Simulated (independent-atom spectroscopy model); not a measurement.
# Angle-resolved photoemission from 1.8 nm ZnSe on Al₂O₃

Simulated: angle-resolved photoelectron peak ratio of a uniform film on a substrate, with effective attenuation lengths from TPP-2M inelastic mean free paths (nominal band gaps) corrected for elastic scattering by the single-scattering albedo, Dirac-Hartree-Slater cross sections, magic-angle geometry in the dipole approximation. Angles are from the surface normal. Film ZnSe (5.05 g/cm³) on Al₂O₃ (3.95 g/cm³), photon energy 5414.7 eV, peaks Se 2p3/2 (film) and Al 1s (substrate).

Attenuation lengths: 5.42 nm for the film peak in the film, 5.27 nm for the substrate peak in the film and 6.94 nm in the substrate.

The ratio is R = R∞·[1 − exp(−d/(L_f cos θ))]/exp(−d/(L_s cos θ)), with L_f and L_s the first two lengths and R∞ = 0.5925 the ratio of the bulk signals, which holds the third.

```
emission angle (°)  film/substrate ratio
                 0                 0.236
                10                 0.240
                20                 0.254
                30                 0.280
                40                 0.325
                45                 0.360
                50                 0.407
                55                 0.472
```
